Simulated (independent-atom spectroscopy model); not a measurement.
Angle-resolved photoemission from 0.37 nm Ni on Si

Model calculation of the angle-resolved photoelectron peak ratio of a uniform film on a substrate, with effective attenuation lengths from TPP-2M inelastic mean free paths (nominal band gaps) corrected for elastic scattering by the single-scattering albedo, Dirac-Hartree-Slater cross sections, magic-angle geometry in the dipole approximation. Angles are from the surface normal. Film Ni (8.39 g/cm³) on Si (2.33 g/cm³), photon energy 1486.7 eV, peaks Ni 2p3/2 (film) and Si 2s (substrate).

Attenuation lengths: 0.845 nm for the film peak in the film, 1.59 nm for the substrate peak in the film and 2.75 nm in the substrate.

The ratio is R = R∞·[1 − exp(−d/(L_f cos θ))]/exp(−d/(L_s cos θ)), with L_f and L_s the first two lengths and R∞ = 7.848 the ratio of the bulk signals, which holds the third.

```
emission angle (°)  film/substrate ratio
                 0                  3.51
                10                  3.57
                20                  3.74
                30                  4.07
                40                  4.63
                45                  5.03
                50                  5.56
                55                  6.28
```
